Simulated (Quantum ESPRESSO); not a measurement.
```xyz
6
Lattice="3.8886 0.0000 0.0000 0.0000 3.8886 0.0000 0.0000 0.0000 8.5622" Properties=species:S:1:pos:R:3 pbc="T T T"
Bi     0.0000     1.9443     7.2811
Bi     1.9443     0.0000     1.2811
Br     1.9443     0.0000     5.6781
Br     0.0000     1.9443     2.8841
O      0.0000     0.0000     0.0000
O      1.9443     1.9443     0.0000
```
The cell was made here from a computed Materials Project entry: strained by +2 % along the unique axis and by -1 % across it, atoms relaxed (PBE without dispersion, pw.x of a modified build of Quantum ESPRESSO, symmetry kept). The parent is BiBrO in P4/nmm; whether this form has been observed was not checked. Stability against distortions was not tested. The layers lie 2.8 Å apart; this gap hangs on dispersion, and neither it nor the stacking was checked against the measured crystal.

A lattice sum over point charges, one formal value an element (Bi +3, Br -1, O -2), with no Sternheimer factor, costs far less than a self-consistent run. Taken along the main axis of each site's self-consistent tensor, it gives:

```json
[
 {"site": "Bi (atoms 1, 2)", "V along that axis, point charges (a.u.)": "0.002"},
 {"site": "Br (atoms 3, 4)", "V along that axis, point charges (a.u.)": "-0.015"},
 {"site": "O (atoms 5, 6)", "V along that axis, point charges (a.u.)": "0.025"}
]
```

Question: How do the values of a PBE PAW density (pw.x of Quantum ESPRESSO, JTH datasets) with the all-electron reconstruction of Petrilli and co-workers compare?

Answer: 
```csv
site,"Vzz, PAW (a.u.)",PAW over point charges
Bi,-1.049,–
Br,-0.459,30
O,0.035,1.4
```
  Cores are frozen. Against all-electron runs on small test molecules, this scheme's |Vzz| missed by −5 % on Br, −2 to +6 % on O. Bi had no test against all-electron runs. Spin–orbit coupling is left out, a limit on Bi.
